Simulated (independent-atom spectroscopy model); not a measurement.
## X-ray reflectivity of Si / GaAs

Calculated: specular X-ray reflectivity by Parratt recursion with Névot-Croce roughness and Henke factors; no beam divergence or background; θ is the grazing angle of incidence, not 2θ. Photon energy 8047.8 eV; layers from the top.

| layer | density (g/cm³) | thickness (nm) | roughness of its top (nm) |
| --- | --- | --- | --- |
| Si | 2.2 | 1.74 | 0.32 |
| GaAs | 5.32 | substrate | 0.28 |

```
θ (°)  log₁₀ R
  0.1    -0.01
 0.15    -0.01
  0.2    -0.02
 0.25    -0.04
  0.3    -0.10
 0.35    -0.92
  0.4    -1.37
 0.45    -1.71
  0.5    -1.99
 0.55    -2.24
  0.6    -2.47
 0.65    -2.68
  0.7    -2.89
 0.75    -3.09
  0.8    -3.29
 0.85    -3.50
  0.9    -3.70
 0.95    -3.92
    1    -4.15
 1.05    -4.40
  1.1    -4.68
 1.15    -5.01
  1.2    -5.43
 1.25    -5.97
  1.3    -6.34
 1.35    -5.97
  1.4    -5.64
 1.45    -5.41
  1.5    -5.26
 1.55    -5.16
  1.6    -5.08
 1.65    -5.03
  1.7    -4.99
 1.75    -4.97
  1.8    -4.95
 1.85    -4.95
  1.9    -4.95
 1.95    -4.96
    2    -4.97
 2.05    -4.99
```

The reflectivity stays below one half from 0.35° on. Away from its ends the grid shows 1 minimum deeper than 0.02 in log₁₀ R, and log₁₀ R is -5.0 at 2.05°.
